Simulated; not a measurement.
Input

```yaml
crystal:
  lattice:
    - [-1.7326124741, 1.7325150544, 1.1945672895]
    - [1.7325150544, -1.7326124741, 1.1945672895]
    - [2.8429913755, 2.8429913755, -1.1947457138]
  atoms:
    - { symbol: Cr, position: [0.9999698564, 3.01436e-05, 0.0], spin: 1.5 }
    - { symbol: Cr, position: [0.7500301436, 0.2499698564, 0.5], spin: -1.5 }
hamiltonian:
  xc: pbe
  pseudopotentials:
    kind: paw
    paw:
      Cr: "pseudopotentials/Cr.paw"
basis:
  ecutwfc: 420
  fft_grid_basis: typed
kpoints:
  mp_grid: { grid: [25, 25, 13], shift: [0, 0, 0] }
magnetization:
  spin_polarized: true
scf:
  occupations: { method: fermi_dirac, width: 0.05 }
output:
  write_density: true
  write_potential: true
  elf: true
  volumetric_format: npy
```

Output

```
Engine: dft, x86_64-unknown-linux-gnu
Pseudopotentials: kind: paw
Pseudopotential: Cr, paw, valence charge 14, recommended cutoff 420 eV (normal) 
Functional definition: PBE
  parameter kappa = 0.804
  parameter beta = 0.06672455060314922
  exchange = pbe_x(kappa = kappa, mu = beta*pi^2/3)
  correlation = pbe_c(beta = beta)
Crystal: 2 atoms, lattice volume = 23.536 Å³
Basis set: ecut = 420 eV, 455 PW (Γ)
Bands: 20, of which v1, the nominal top of the filled ones, is band 14 counted from 1 (13 counted from 0)
Symmetry: 2 space group operations
Space group: C2 (ITA 5), of the structure as read, at distance tolerance 2.9e-5 Å
Magnetic group: BNS 15.88 (UNI 95), of the structure as read, at distance tolerance 2.9e-5 Å
k-points: 2119 of 8125 (time reversal used)
Non-local potential: Cr, projectors of the file, l = 0: 3, l = 1: 2, l = 2: 3, l = 3: 1
PAW form: soft (Blöchl's): semilocal exchange-correlation on the pseudo side does not see the compensation charge
PAW one-centre angular grid: Cr, 590 points (default); XC on 64 Gauss nodes
Initial density: superposition of atomic densities (chi_scale 0.1, normalization cell)
Starting moments: Σ|m| = 3 μB on 2 of 2 sites
Starting magnetic order: antiferromagnet; an inversion exchanges its spin sublattices: spin-degenerate at every k-point
Initial wavefunctions: pseudopotential atomic-orbital guess
Functional: x = pbe(κ = 0.804, μ = 0.2195149727645171), c = pbe(β = 0.06672455060314922)
SCF iter   1: F=—  HF=-6760.252981 eV  |F-HF|=—  |Δ(HF+E_count)|=         —  Δρ=1.54e-1 (↑1.54e-1 ↓1.54e-1)  dr2=1.04e1  dr2_m=2.23e0  M=0.000 μB ∫|m|=0.421 μB  β_m=0.30  ethr=3.10e-3  ⟨swp⟩=3.6  Hψ=297370  notcnv=0  defer=2
Mixer restart at iter 1: flushing history
SCF iter   2: F=—  HF=-6756.512482 eV  |F-HF|=—  |Δ(HF+E_count)|=    3.74e0  Δρ=9.34e-2 (↑9.34e-2 ↓9.34e-2)  dr2=3.25e0  dr2_m=1.03e0  M=-0.000 μB ∫|m|=0.452 μB  β_m=0.49  ethr=3.10e-3  ⟨swp⟩=2.1  Hψ=191402  notcnv=0  defer=2856
SCF iter   3: F=—  HF=-6755.059007 eV  |F-HF|=—  |Δ(HF+E_count)|=    1.45e0  Δρ=2.36e-2 (↑2.36e-2 ↓2.36e-2)  dr2=5.54e-2  dr2_m=9.33e-2  M=-0.000 μB ∫|m|=0.359 μB  β_m=0.69  ethr=3.10e-3  ⟨swp⟩=2.5  Hψ=167063  notcnv=0  defer=2778
SCF iter   4: F=—  HF=-6755.085925 eV  |F-HF|=—  |Δ(HF+E_count)|=   2.69e-2  Δρ=7.43e-3 (↑7.43e-3 ↓7.36e-3)  dr2=4.97e-4  dr2_m=1.16e-2  M=-0.000 μB ∫|m|=0.139 μB  β_m=0.85  ethr=1.98e-4  ⟨swp⟩=2.7  Hψ=201633  notcnv=0  defer=1414
SCF iter   5: F=—  HF=-6755.088629 eV  |F-HF|=—  |Δ(HF+E_count)|=   2.70e-3  Δρ=1.03e-3 (↑8.24e-4 ↓1.03e-3)  dr2=4.87e-4  dr2_m=4.58e-5  M=0.000 μB ∫|m|=0.015 μB  β_m=0.82  ethr=1.78e-6  ⟨swp⟩=2.0  Hψ=168201  notcnv=0  defer=1414
SCF iter   6: F=—  HF=-6755.089054 eV  |F-HF|=—  |Δ(HF+E_count)|=   4.25e-4  Δρ=1.55e-3 (↑1.55e-3 ↓6.55e-4)  dr2=1.18e-3  dr2_m=7.51e-5  M=-0.000 μB ∫|m|=0.012 μB  β_m=0.67  ethr=1.74e-6  ⟨swp⟩=2.4  Hψ=146324  notcnv=0  defer=1414
SCF iter   7: F=—  HF=-6755.088978 eV  |F-HF|=—  |Δ(HF+E_count)|=   7.62e-5  Δρ=9.85e-4 (↑4.20e-4 ↓9.85e-4)  dr2=4.55e-4  dr2_m=3.47e-5  M=0.000 μB ∫|m|=0.011 μB  β_m=0.58  ethr=1.74e-6  ⟨swp⟩=3.0  Hψ=152511  notcnv=0  defer=1414
SCF iter   8: F=—  HF=-6755.088978 eV  |F-HF|=—  |Δ(HF+E_count)|=   4.99e-8  Δρ=2.52e-4 (↑9.00e-5 ↓2.52e-4)  dr2=1.08e-5  dr2_m=5.59e-6  M=0.000 μB ∫|m|=0.004 μB  β_m=0.71  ethr=1.62e-6  ⟨swp⟩=2.0  Hψ=102783  notcnv=0  defer=1414
SCF iter   9: F=—  HF=-6755.088978 eV  |F-HF|=—  |Δ(HF+E_count)|=   2.90e-7  Δρ=3.00e-5 (↑3.00e-5 ↓1.68e-5)  dr2=2.51e-7  dr2_m=7.61e-8  M=-0.000 μB ∫|m|=0.000 μB  β_m=0.71  ethr=3.87e-8  ⟨swp⟩=1.7  Hψ=101760  notcnv=0  defer=1414
SCF iter  10: F=—  HF=-6755.088978 eV  |F-HF|=—  |Δ(HF+E_count)|=   2.29e-7  Δρ=1.73e-5 (↑1.73e-5 ↓9.28e-6)  dr2=3.79e-8  dr2_m=3.37e-8  M=-0.000 μB ∫|m|=0.000 μB  β_m=0.86  ethr=8.97e-10  ⟨swp⟩=2.0  Hψ=108675  notcnv=0  defer=1414
SCF iter  11: F=—  HF=-6755.088978 eV  |F-HF|=—  |Δ(HF+E_count)|=   2.47e-8  Δρ=1.75e-6 (↑1.75e-6 ↓1.17e-6)  dr2=1.33e-9  dr2_m=7.43e-11  M=-0.000 μB ∫|m|=0.000 μB  β_m=0.79  ethr=1.35e-10  ⟨swp⟩=2.1  Hψ=115618  notcnv=0  defer=1414
SCF iter  12: F=—  HF=-6755.088978 eV  |F-HF|=—  |Δ(HF+E_count)|=  1.05e-10  Δρ=2.22e-6 (↑2.22e-6 ↓1.54e-6)  dr2=5.14e-9  dr2_m=2.81e-11  M=-0.000 μB ∫|m|=0.000 μB  β_m=0.84  ethr=4.74e-12  ⟨swp⟩=2.3  Hψ=250379  notcnv=0
SCF iter  13: F=-6755.088978 eV  HF=-6755.088978 eV  |F-HF|=2.68e-10  |Δ(HF+E_count)|=  1.94e-10  Δρ=4.66e-7 (↑4.35e-7 ↓4.66e-7)  dr2=2.73e-10  dr2_m=3.41e-13  M=0.000 μB ∫|m|=0.000 μB  ethr=4.74e-12  ⟨swp⟩=1.5  Hψ=113422  notcnv=0
SCF 1 converged in 13 iterations: F = -6755.088978 eV  dr2 = 2.73e-10
```

The calculation hadn't finished when its time ran out.
